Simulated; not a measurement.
The calculation used DFT PBE, scalar-relativistic, plane waves, PAW. Settings: cutoff 420 eV, Γ-centred meshes spaced at most about 0.3 Å⁻¹, and about 0.25 Å⁻¹ or finer for metals (2π included), Gaussian smearing. No spin polarisation.

These are static total energies at zero pressure.

**Question.** Which of these relaxed structures of SiGe2S is the lowest in energy?
A.

```
CELL_PARAMETERS angstrom
3.42351 0.00000 0.00000
0.00000 3.42351 0.00000
0.00000 0.00000 7.31689
ATOMIC_POSITIONS crystal
Si 0.00000 0.00000 0.50000
Ge 0.50000 0.50000 0.30923
Ge 0.50000 0.50000 0.69077
S 0.50000 0.50000 0.00000
```

B.

```
CELL_PARAMETERS angstrom
3.68344 0.00000 0.00000
0.00000 3.68344 0.00000
0.00000 0.00000 5.52044
ATOMIC_POSITIONS crystal
Si 0.50000 0.50000 0.00000
Ge 0.50000 0.00000 0.50000
Ge 0.00000 0.50000 0.50000
S 0.00000 0.00000 0.00000
```

C.

```
CELL_PARAMETERS angstrom
3.65925 0.00000 0.00000
-1.82963 3.16900 0.00000
0.00000 0.00000 6.47707
ATOMIC_POSITIONS crystal
Si 0.00000 0.00000 0.00000
Ge 0.66667 0.33333 0.76958
Ge 0.66667 0.33333 0.23042
S 0.33333 0.66667 0.50000
```

**Answer.** C. The next of these, A, lies 223 meV/atom higher. Forms: C P-6m2; A P4/mmm; B P4/mmm. Counting Ge or Si atoms around S (for each partner element, those within 1.25 times its shortest distance or 1.15 times the sum of covalent radii, where it is the nearest in units of that sum or under 1.3; the shortest distance is added where it exceeds 1.18 times the sum of covalent radii): C has S 6 from 2.7 Å; A has S 2; B has S 4 from 2.6 Å. B holds Ge–Ge nets (shortest 2.60 Å) (bonds between like non-metal atoms; other contacts aren't counted). All come from invented guesses. Shaken at random and relaxed again, A falls into a cell with space group R3m (No. 160), 0.34 eV/atom lower and the lowest form computed, so it is a saddle point or a shallow minimum. Even the lowest of the cells shown lies +0.19 eV/atom against the elements.

For metals, differences of a few meV/atom aren't resolved. Weakly bound directions are ill-defined at this level, which has no dispersion term (P4/mmm at 18.7 Å³/atom), and this can change margins and order among such cells. Cells without such a test can be saddle points. Some types were kept out of the candidates beforehand, so the set may lack a known form.
